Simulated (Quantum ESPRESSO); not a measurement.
Band energies of GaAlN2 at -2 % isotropic strain

```
CELL_PARAMETERS angstrom
      3.08372     0.00000     0.00000
     -1.54186     2.67058     0.00000
      0.00000     0.00000     4.99626
ATOMIC_POSITIONS crystal
  N  0.66667 0.33333 0.11235
  N  0.00000 0.00000 0.62734
  Al 0.00000 0.00000 0.99979
  Ga 0.66667 0.33333 0.49691
```

PBE (stringent potentials; Quantum ESPRESSO, PseudoDojo norm-conserving, 114 Ry, scalar-relativistic); path ΓMKΓALHA,LM,KH; energies in eV from the valence-band maximum.

| k (1/Å) | point | band 13 | band 14 | band 15 | band 16 | band 17 | band 18 | band 19 | band 20 |
|---|---|---|---|---|---|---|---|---|---|
| 0.00 | Γ | -1.22 | -1.22 | -0.14 | 0.00 | 0.00 | 3.34 | 6.00 | 10.10 |
| 0.43 |  | -2.94 | -1.84 | -1.68 | -0.39 | -0.29 | 4.86 | 7.19 | 8.86 |
| 0.86 |  | -4.94 | -4.05 | -2.41 | -1.46 | -0.79 | 5.75 | 6.36 | 7.33 |
| 1.18 | M | -4.85 | -4.08 | -2.63 | -2.24 | -0.93 | 5.38 | 6.09 | 7.21 |
| 1.29 |  | -4.83 | -4.05 | -2.77 | -2.25 | -1.06 | 5.50 | 6.16 | 7.30 |
| 1.86 | K | -5.31 | -4.19 | -3.10 | -2.80 | -2.80 | 5.00 | 8.56 | 8.90 |
| 2.27 |  | -4.80 | -4.40 | -3.20 | -1.90 | -1.59 | 6.01 | 7.46 | 8.27 |
| 2.69 |  | -3.27 | -2.78 | -1.66 | -0.68 | -0.50 | 5.38 | 7.79 | 8.25 |
| 3.21 | Γ | -1.22 | -1.22 | -0.14 | 0.00 | 0.00 | 3.34 | 6.00 | 10.10 |
| 3.63 |  | -2.11 | -1.08 | -1.08 | -0.15 | -0.15 | 4.82 | 6.14 | 9.58 |
| 3.84 | A | -3.18 | -1.02 | -1.02 | -0.21 | -0.21 | 5.39 | 6.08 | 9.42 |
| 4.06 |  | -3.21 | -1.35 | -1.11 | -0.66 | -0.35 | 5.73 | 6.37 | 9.09 |
| 4.59 |  | -4.93 | -2.22 | -1.80 | -1.71 | -1.35 | 5.50 | 5.84 | 8.54 |
| 5.02 | L | -5.99 | -2.08 | -1.99 | -1.73 | -1.51 | 4.73 | 5.30 | 8.22 |
| 5.47 |  | -5.51 | -3.84 | -3.67 | -1.45 | -1.23 | 6.09 | 6.72 | 8.11 |
| 5.70 | H | -5.18 | -4.50 | -4.20 | -1.38 | -1.19 | 7.03 | 7.09 | 7.54 |
| 5.97 |  | -5.35 | -3.78 | -3.60 | -1.51 | -1.28 | 6.26 | 6.76 | 8.22 |
| 6.33 |  | -4.60 | -2.42 | -2.15 | -1.79 | -1.57 | 6.24 | 6.47 | 8.91 |
| 6.69 |  | -3.36 | -1.74 | -1.29 | -1.22 | -0.66 | 6.09 | 6.72 | 8.46 |
| 7.06 | A | -3.18 | -1.02 | -1.02 | -0.21 | -0.21 | 5.39 | 6.08 | 9.42 |
| 7.06 | L | -5.99 | -2.08 | -1.99 | -1.73 | -1.51 | 4.73 | 5.30 | 8.22 |
| 7.48 |  | -5.18 | -3.62 | -2.53 | -1.89 | -1.07 | 5.02 | 5.87 | 7.91 |
| 7.69 | M | -4.85 | -4.08 | -2.63 | -2.24 | -0.93 | 5.38 | 6.09 | 7.21 |
| 7.69 | K | -5.31 | -4.19 | -3.10 | -2.80 | -2.80 | 5.00 | 8.56 | 8.90 |
| 7.79 |  | -5.41 | -4.30 | -2.94 | -2.86 | -2.66 | 5.11 | 8.54 | 8.79 |
| 8.31 | H | -5.18 | -4.50 | -4.20 | -1.38 | -1.19 | 7.03 | 7.09 | 7.54 |

The PBE gap is direct, 3.34 eV at Γ.

Spin-orbit splittings are left out.

Geometry strained from the cell relaxed with PBEsol, atoms relaxed again.

The structure is a Materials Project entry; no match was found in the copy of COD used, and its stability was not checked.
